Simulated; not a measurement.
Relaxed-ion elastic tensor of CsCl (rock salt, Fm-3m) in GPa (Voigt order), PBE (plane waves, PAW); density 3.15 g/cm³, 44.30 Å³ per atom.

|  | 1 | 2 | 3 | 4 | 5 | 6 |
|---|---|---|---|---|---|---|
| 1 | 26.7 | 5.0 | 5.0 | 0.0 | 0.0 | 0.0 |
| 2 | 5.0 | 26.7 | 5.0 | 0.0 | 0.0 | 0.0 |
| 3 | 5.0 | 5.0 | 26.7 | 0.0 | 0.0 | 0.0 |
| 4 | 0.0 | 0.0 | 0.0 | 4.0 | 0.0 | 0.0 |
| 5 | 0.0 | 0.0 | 0.0 | 0.0 | 4.0 | 0.0 |
| 6 | 0.0 | 0.0 | 0.0 | 0.0 | 0.0 | 4.0 |

**Question.** Is the crystal mechanically stable?

**Answer.** Yes: the smallest eigenvalue of C is 4.0 GPa.

**Question.** Work out the Voigt, Reuss and Hill averages.

**Answer.** K_V = 12.2, K_R = 12.2, K_H = 12.2; G_V = 6.8, G_R = 5.4, G_H = 6.1 GPa.

**Question.** Give Young's modulus, Poisson's ratio, Pugh's ratio and the universal anisotropy index.

**Answer.** E = 9KG/(3K + G) = 15.6 GPa; ν = 0.29; K/G = 2.02 (ductile by the Pugh limit of 1.75); A_U = 5G_V/G_R + K_V/K_R − 6 = 1.29.

**Question.** Estimate the sound speeds and the Debye temperature.

**Answer.** v_l = √((K + 4G/3)/ρ) = 2540 m/s, v_t = √(G/ρ) = 1390 m/s, mean 1550 m/s; Θ = (h/k)(3n/4πV)^(1/3) v_m = 130 K.

**Question.** Give the Zener ratio and Young's modulus along [100], [110] and [111].

**Answer.** A = 2C44/(C11 − C12) = 0.37; 1/E = S11 − 2(S11 − S12 − S44/2)Γ with Γ = 0, 1/4, 1/3 gives 25.1, 12.6, 10.9 GPa.

**Question.** Solve the Christoffel equation for the three sound speeds along [100], [110], [111].

**Answer.** Eigenvalues of C_ijkl n_j n_l equal ρv². In km/s, slowest first: [100] 1.13, 1.13, 2.91; [110] 1.13, 1.86, 2.51; [111] 1.65, 1.65, 2.36.

The first step of the workflow began from a Materials Project structure, measured or hypothetical; the Crystallography Open Database files this formula in space group No. 225, but the cells were not matched. It is not the phase usual at ambient conditions (space group No. 221). The cell was relaxed with PBE under the symmetry of its start; phonons on a q-mesh show no instability. Spin–orbit coupling is left out wherever it is not named.

Potentials: the later of the program's two PAW sets.
